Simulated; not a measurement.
## Li2CaSc2: balancing the decomposition

The calculation used DFT PBE, scalar-relativistic, plane waves, PAW. All cells share a 420 eV cutoff and Γ-centred k meshes spaced at most about 0.3 Å⁻¹ (about 0.25 or finer for metals, 2π included). Spin is collinear in cells that carry moments; the others ran without spin or lost their moments.

Energies over the elements count from the elements' standard structures at the same level, with no fitted energy shifts.

These are static total energies at zero pressure. The magnetic state reached may not be the lowest.

A trial structure of Li2CaSc2 (reached from: random cell; relaxed: space group P4/mmm (No. 123), a = 3.393 Å, c = 11.028 Å) has a formation energy of 0.392 eV/atom. At its composition the lowest mixture among the elements and 5 reference phases computed alike (others may be missing) consists of these:

| phase | source | ΔE_f (eV/atom) |
| --- | --- | --- |
| Sc (solid) | element | 0.000 |
| Li2Ca (P6_3/mmc) | Materials Project | -0.020 |

Task: Write the balanced decomposition and find its energy per atom, per formula unit and per mole of formula units.

Result: Balancing Li, Ca and Sc gives Li2CaSc2 → 2 Sc + Li2Ca. The left side holds 5 atoms, and the products take 2/5 (Sc) and 3/5 (Li2Ca) of them. The mixture therefore lies at 2/5 × (0.000) + 3/5 × (-0.020) = -0.012 eV/atom. The reaction energy is -0.012 − (0.392) = -0.404 eV/atom. Times 5 atoms that is -2.020 eV per Li2CaSc2, and times 96.485 it is -195 kJ per mole of Li2CaSc2. Decomposition is downhill, so the trial structure is unstable against this mixture.
